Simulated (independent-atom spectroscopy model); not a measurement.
**K₂CuF₄: X-ray fluorescence**

Material: K₂CuF₄, density 3.303 g/cm³ (from a cell in the Crystallography Open Database). Simulated primary fluorescence of a thick homogeneous sample (Sherman equation, xraylib cascade cross sections); no secondary enhancement or detector response. Only a fixed set of main lines is modelled (Kα, Kβ; from Sc Lℓ, Lη, Lα, Lβ1-4,6,15, Lγ1-3; from Gd Mα and Mβ, which are rough), and Siegbahn partners within 80 eV are merged at their weighted mean. Lines under 1 keV or 0.3 % are left out.

Conditions: 17.479 keV photons, incidence 60°, take-off 40° from the surface.

```
energy (keV)  assignment  relative intensity  depth (μm)
       3.313     K Kα1,2                 3.6         6.1
       3.590     K Kβ1,3                0.51         7.5
       8.041    Cu Kα1,2               100.0          22
       8.905    Cu Kβ1,3                16.8          28
```

The depth is the 1/e sampling depth of each line in this geometry.

Problem. How do the shares of the listed intensity compare with the atomic fractions?

Solution. Cu: 96.6 % of the intensity, 14.3 % of the atoms; K: 3.4 % of the intensity, 28.6 % of the atoms. Excitation, fluorescence yield and absorption in the matrix differ from line to line. No peak is listed for F (not excited, outside the range or under the cut).
